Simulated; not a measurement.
## Mg2Si (antifluorite type, space group Fm-3m), scan of one atom of the cell

Relaxed Mg2Si (antifluorite type, space group Fm-3m):

```
CELL_PARAMETERS angstrom
      0.00000     3.18221     3.18221
      3.18221     0.00000     3.18221
      3.18221     3.18221     0.00000
ATOMIC_POSITIONS crystal
  Si 0.00000 0.00000 0.00000
  Mg 0.25000 0.25000 0.25000
  Mg 0.75000 0.75000 0.75000
```

In each cell atom 1 (Si, nearest neighbour Mg at 2.756 Å; its periodic images, 4.5 Å or more away, move with it) moves by s·(0.707, 0.707, 0.000) (along Cartesian [110]), the rest being held.

Computed with PBE (plane waves to 420 eV, PAW, scalar-relativistic). k mesh 7×7×7 (Γ-centred), Fermi-Dirac smearing 0.05 eV. The energy includes the smearing's −TS. Stress and pressure are positive under compression. F∥ is the force on the atom along that direction. Mg2Si was relaxed with its symmetry unable to fall. The PAW data are the program's earlier set. ΔE is measured from the undisplaced structure.

| s (Å) | ΔE (meV/cell) | P (GPa) | F∥ (eV/Å) |
|---|---|---|---|
| -0.550 | 873 | 5.84 | 3.646 |
| -0.440 | 528 | 3.69 | 2.654 |
| -0.330 | 283 | 2.05 | 1.827 |
| -0.220 | 121 | 0.90 | 1.136 |
| -0.110 | 30 | 0.21 | 0.543 |
| 0.000 | 0 | -0.02 | 0.000 |
| 0.110 | 30 | 0.21 | -0.543 |
| 0.220 | 121 | 0.90 | -1.136 |
| 0.330 | 283 | 2.05 | -1.827 |
| 0.440 | 528 | 3.69 | -2.654 |
| 0.550 | 873 | 5.84 | -3.646 |

What the scan shows:

* **Energy at s = 0.550 Å**: 873 meV/cell
* **Force along the line at s = -0.550 Å**: 3.65 eV/Å
* **Symmetry of the curve**: even: the same for both signs
* **Shape of the curve**: a single well with its minimum at or next to zero displacement
* **Force constant k = d²E/ds² at s = 0 (finite differences)**: 4.86 eV/Å²
* **Harmonic estimate at the end of the scan**: ½ks² = 735 meV/cell against the computed 873 meV/cell, so the well is stiffer than harmonic there

(For displaced atoms, the force is minus the slope of the energy, and its curvature is a force constant, which sets phonon frequencies.)
